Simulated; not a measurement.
An input:

Input:
```yaml
crystal:
  lattice:
    - [0.0, 3.2152957583, 3.2152957583]
    - [3.2152957583, 0.0, 3.2152957583]
    - [3.2152957583, 3.2152957583, 0.0]
  atoms:
    - { symbol: Ta, position: [0.25, 0.25, 0.25] }
    - { symbol: Ta, position: [0.75, 0.75, 0.75] }
    - { symbol: Ta, position: [0.5, 0.5, 0.5] }
    - { symbol: Ru, position: [0.0, 0.0, 0.0] }
kpoints:
  mp_grid: { grid: [11, 11, 11] }
hamiltonian:
  xc: r2scan
  pseudopotentials: { kind: paw }
scf:
  occupations: { method: gaussian, width: 0.1 }
relax:
  f_tol: 0.002
  max_steps: 60
  cell: { stress_tol: 0.015 }
output: { eigenvalues: true }
```

Task: How many symmetry operations and irreducible k-points will the run report?

Result: 48 operations, 56 of 1331 k-points.

Task: With a cutoff of 500 eV, how many plane waves at Γ?

Result: 1687.

It took about 80 core-seconds (a rough figure) on shared server cores.

Space group Fm-3m. The first step of the workflow began from a Materials Project structure, measured or hypothetical; the Crystallography Open Database copy checked does not list it. With Ta and Ru taken as one species the cell has the higher symmetry Im-3m, so it may be an ordered model of a mixed-site phase. Its standing as an ambient phase is unchecked. Symmetry was held in the r²SCAN relaxation; whether a distortion lowers the energy is not shown. The run is not spin-polarised. Spin–orbit coupling is left out wherever it is not named.

Potentials: the later of the program's two PAW sets.

The program is a plane-wave DFT code.
